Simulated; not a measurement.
## GdAgSe2: what a change of scf.eigensolver.kind, basis.precision does

All numbers are calculated (PBEsol+U (Gd 6 eV), collinear spin, no spin-orbit coupling; PAW set soft_2, 420 eV, k-mesh 9×9×4), not measured. These are the settings of the reference run.

Cell:

```
Ag Gd Se
1.0
     4.05246    0.00000    0.00000
    -2.02623    3.50953    0.00000
     0.00000    0.00000    6.56496
Ag Gd Se
1 1 2
Cartesian
  0.0000 0.0000 3.2825
  0.0000 0.0000 0.0000
  0.0000 2.3397 1.6755
  2.0262 1.1698 4.8895
```

The reference run of this cell is solved again as a single point with these keys changed:

| key | reference run | changed run |
| --- | --- | --- |
| scf.eigensolver.kind | not typed | davidson |
| basis.precision | not typed | f64 |

How far do the results move?



| quantity | reference run | changed run |
| --- | --- | --- |
| energy, changed less reference (meV an atom) | 0 | 0.0 |
| pressure (GPa) | 0.0 | 0.0 |
| largest force (eV/Å) | 0.00 | 0.00 |
| gap on the mesh (eV) | 0.52 | 0.52 |
| moment of the cell (μB) | 7.00 | 7.00 |

The results hardly move, so these settings together matter little here, or the typed value is the one that the program takes anyway. It took 15 iterations.

Caveats: the reference run: open f or d shells may hold a state above the lowest; a single point, atoms not relaxed again; semilocal functionals make gaps too small and can close them.

Of two timed runs behind this (inputs of 4 atoms), the shorter took 5.6 s of wall time and the longer 16 s, on 8 threads of Arm Neoverse V2. For example: PBEsol+U cell relaxation, 16 s. Launch command: `dft run input.yaml --threads 8 --pin off --max-ram 14336MiB --backend cpu --events-out ev --progress --plain --runs-dir out`. The hosts were shared, and the program was a development build.
